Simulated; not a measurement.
Problem. Free-standing sheets of FSi, capped honeycomb (chair)-type layer and WAs4Si2, MA2Z4 (prismatic core, outer Z over the empty site)-type layer are relaxed with DFT-PBE with PAW potentials. Aligned at the vacuum level, what band offsets and what type of junction result?

Solution. FSi: VBM -6.44, CBM -5.76 eV; WAs4Si2: VBM -4.64, CBM -4.16 eV. Valence offset 1.79 eV (WAs4Si2 higher), conduction offset 1.60 eV (FSi lower): type III (broken gap).

Mismatch of the primitive lattice constants: 3.967 against 3.623 Å, 9.5 %.

Natural alignment of Kohn–Sham levels: no interface dipole, strain or quasiparticle shift.

All cells were relaxed under the symmetry of their starts (and spin orders); stability against distortions was not tested throughout. Rows with no word on spin ran without spin polarisation. Spin–orbit coupling is left out wherever it is not named. Constructed layers (a layer type filled with these elements): FSi, capped honeycomb (chair)-type layer; WAs4Si2, MA2Z4 (prismatic core, outer Z over the empty site)-type layer.

Potentials: the later of the program's two PAW sets.
